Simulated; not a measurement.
## Th3Pa

Level of theory: DFT, PBEsol, scalar-relativistic, collinear spin; plane waves to 420 eV with PAW datasets, 6×6×6 k-mesh, Gaussian smearing of 0.05 eV; PAW files: the program's generated set soft_2.

```
CELL_PARAMETERS angstrom
4.84751 0.00000 0.00000
0.00000 4.84751 0.00000
0.00000 0.00000 4.84751
ATOMIC_POSITIONS crystal
Pa 0.00000 0.00000 0.00000
Th 0.00000 0.50000 0.50000
Th 0.50000 0.00000 0.50000
Th 0.50000 0.50000 0.00000
```

The chain of runs began from a structure of the Materials Project database, expanded in volume; all values here are this work's own. Such entries can be computed or ordered models and not known phases.

Magnetic state: non-magnetic, site spin moments none.

Cell and atoms are those of this level's equilibrium.

The cell has space group Pm-3m (read at 0.01 Å). In it the stress is -0.10, -0.10, -0.10, 0.00, 0.00, 0.00 GPa and the largest force component 0.000 eV/Å. Each change below starts from this cell, without further relaxation. Stress is in GPa, positive in compression, in the order xx, yy, zz, yz, xz, xy; energies are counted from the cell above and are free energies with the smearing's entropy, which match forces and stress in a metal.

Task: What happens when atom 2 (Th) is moved by 0.20 Å along y?

Result: The energy changes by 107.3 meV per cell, and the force on it along the shift is -1.086 eV/Å (−F/u = 5.43 eV/Å²). Stress: 0.31, 0.09, 0.06, 0.00, 0.00, 0.00.
| atom | Fx (eV/Å) | Fy | Fz |
| --- | --- | --- | --- |
| Pa1 | 0.000 | 0.471 | 0.000 |
| Th2 | 0.000 | -1.086 | 0.000 |
| Th3 | 0.000 | 0.679 | 0.000 |
| Th4 | 0.000 | -0.064 | 0.000 |
In a harmonic crystal the energy would rise by −½F·u = ½ × 5.43 × 0.20² eV = 108.6 meV, which matches.

Task: What stress follows from an engineering strain of 1 % in xy, atoms carried along?

Result: -0.09, -0.09, -0.11, 0.00, 0.00, -0.56 GPa; the energy changes by 2.0 meV per cell.
The change of the stress over the strain gives a clamped-atom stiffness of about 56 GPa for this component.
In a harmonic crystal the energy would rise by V(½Cε² − σ₀ε), with σ₀ the stress of the unstrained cell, = 2.0 meV, which matches.

These numbers lack spin–orbit coupling. The starting moments died out; a magnetic state reached from other starts isn't excluded.

Cost: 3 timed runs behind this (inputs of 4 atoms) needed 8.9 to 15 s of wall time each, on 4 threads (processor not recorded). The program was a development build.
